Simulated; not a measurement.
CaTiO3 (cubic perovskite)

```xyz
10
Lattice="7.6088 0.0000 0.0000 3.8044 3.8044 0.0000 0.0000 0.0000 3.8044" Properties=species:S:1:pos:R:3 pbc="T T T"
Ca     0.0000     0.0000     0.0000
Ca     3.8044     0.0000     0.0000
Ti     1.9022     1.9022     1.9022
Ti     5.7066     1.9022     1.9022
O      7.6088     1.9022     1.9022
O      3.8044     1.9022     1.9022
O      1.9022     1.9022     0.0000
O      5.7066     1.9022     0.0000
O      1.9022     0.0000     1.9022
O      5.7066     0.0000     1.9022
```

The atoms are displaced by Q × the pattern below (from a DFPT mode at M = (0.5, 0.5, 0.0), largest move 1; Q in Å), at fixed cell. (q is in reciprocal vectors of the primitive cell; the cell shown is doubled to hold the pattern.)

| atom | x | y | z |
|---|---|---|---|
| O5 | 0.000 | 1.000 | 0.000 |
| O6 | 0.000 | -1.000 | 0.000 |
| O9 | -1.000 | 0.000 | 0.000 |
| O10 | 1.000 | 0.000 | 0.000 |

Atoms not listed stay in place.

Level of theory: LDA (plane waves to 420 eV, PAW, scalar-relativistic). k mesh 9×9×9 (Γ-centred), Fermi-Dirac smearing 0.05 eV. E stands for the smeared free energy. Stress and pressure are positive under compression. CaTiO3 is run without spin polarisation. CaTiO3 was relaxed with its symmetry unable to fall. The PAW data are the program's earlier set. This is a high-temperature form of CaTiO3. The zero of ΔE is the undisplaced structure.

```json
[
 {"Q (Å)": "-0.660", "ΔE (meV/cell)": "248", "P (GPa)": "-5.2", "−dE/dQ from forces (eV/Å)": "7.057"},
 {"Q (Å)": "-0.550", "ΔE (meV/cell)": "-286", "P (GPa)": "-4.9", "−dE/dQ from forces (eV/Å)": "2.904"},
 {"Q (Å)": "-0.440", "ΔE (meV/cell)": "-444", "P (GPa)": "-3.8", "−dE/dQ from forces (eV/Å)": "0.198"},
 {"Q (Å)": "-0.330", "ΔE (meV/cell)": "-376", "P (GPa)": "-2.5", "−dE/dQ from forces (eV/Å)": "-1.243"},
 {"Q (Å)": "-0.220", "ΔE (meV/cell)": "-211", "P (GPa)": "-1.2", "−dE/dQ from forces (eV/Å)": "-1.582"},
 {"Q (Å)": "-0.110", "ΔE (meV/cell)": "-60", "P (GPa)": "-0.3", "−dE/dQ from forces (eV/Å)": "-1.044"},
 {"Q (Å)": "0.000", "ΔE (meV/cell)": "0", "P (GPa)": "0.0", "−dE/dQ from forces (eV/Å)": "0.000"},
 {"Q (Å)": "0.110", "ΔE (meV/cell)": "-60", "P (GPa)": "-0.3", "−dE/dQ from forces (eV/Å)": "1.044"},
 {"Q (Å)": "0.220", "ΔE (meV/cell)": "-211", "P (GPa)": "-1.2", "−dE/dQ from forces (eV/Å)": "1.582"},
 {"Q (Å)": "0.330", "ΔE (meV/cell)": "-376", "P (GPa)": "-2.5", "−dE/dQ from forces (eV/Å)": "1.243"},
 {"Q (Å)": "0.440", "ΔE (meV/cell)": "-444", "P (GPa)": "-3.8", "−dE/dQ from forces (eV/Å)": "-0.198"},
 {"Q (Å)": "0.550", "ΔE (meV/cell)": "-286", "P (GPa)": "-4.9", "−dE/dQ from forces (eV/Å)": "-2.904"},
 {"Q (Å)": "0.660", "ΔE (meV/cell)": "248", "P (GPa)": "-5.2", "−dE/dQ from forces (eV/Å)": "-7.057"}
]
```

Summary:

The energy at Q = 0.660 Å is 248 meV/cell and the position of the deepest minimum (fit) is 0.43 Å from zero. The depth of the well (fit) is 445 meV/cell, cell held fixed. Space group of the distorted cell: P4/mbm (No. 127), lowered from Pm-3m. Symmetry of the curve: even: the same for both signs. Shape of the curve: a double well: the undisplaced structure is a maximum between two minima. Harmonic wavenumber from the curvature (finite differences): 209i cm⁻¹. Wavenumber by perturbation theory (DFPT, on another k mesh): 209i cm⁻¹.

The 13 points together took around 5 core-minutes (rough).

(A displaced cell: forces are minus the slopes of the energy, force constants its curvatures, and phonons follow from these.)
